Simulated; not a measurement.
Bi2Te3 (La2O3 or Ni2Al3 type, P-3m1), PBEsol (plane waves, PAW), all energies at zero smearing, with the estimated change up to a 700 eV cutoff added, with one set of potentials and settings (totals compare only within such a set). Cell of 5 atoms (2 Bi, 3 Te): -45194.794 eV.

```json
[
 {"element": "Bi", "reference phase": "R-3m, 2 atoms in the cell", "E (eV/atom)": "-12244.4675"},
 {"element": "Te", "reference phase": "P3_121, 3 atoms in the cell", "E (eV/atom)": "-6901.6024"}
]
```

Formation energy per atom, worked out: (-45194.794 − 2×(-12244.4675) − 3×(-6901.6024))/5 = -0.210 eV/atom (-20 kJ per mol of atoms), at 0 K, without zero-point energy or fitted corrections.

A made-up cell: these elements were put on the sites of a structure type; neither database checked (COD, Materials Project) lists it. It is not the phase usual at ambient conditions (space group No. 166). Symmetry was held in the PBEsol relaxation; its stability against distortions is not shown here. The references are the lowest solids computed at this level, not always the standard phases. Spin–orbit coupling is left out wherever it is not named.

Potentials: the earlier of the program's two PAW sets. The files were generated under PBE; for other functionals the program regenerates the frozen cores, and for LDA and PBEsol the local potential too.
